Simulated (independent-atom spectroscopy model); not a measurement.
## Ion backscattering of TbAl₂Au₂

Material: TbAl₂Au₂, density 10.377 g/cm³ (from a DFT-relaxed cell). Simulated ion backscattering from a thin film (Rutherford cross sections with L'Ecuyer screening, mean atomic weights, no energy loss or resonances); ideal resolution, and atoms about as light as the ion give no peak.

Conditions: 2 MeV ⁴He ions, scattering angle 165°.

| energy (keV) | assignment | relative intensity | kinematic factor | cross section (b/sr) |
| --- | --- | --- | --- | --- |
| 1111 | Al | 2.6 | 0.5556 | 0.217 |
| 1811 | Tb | 34.0 | 0.9057 | 5.59 |
| 1846 | Au | 100.0 | 0.9232 | 8.22 |
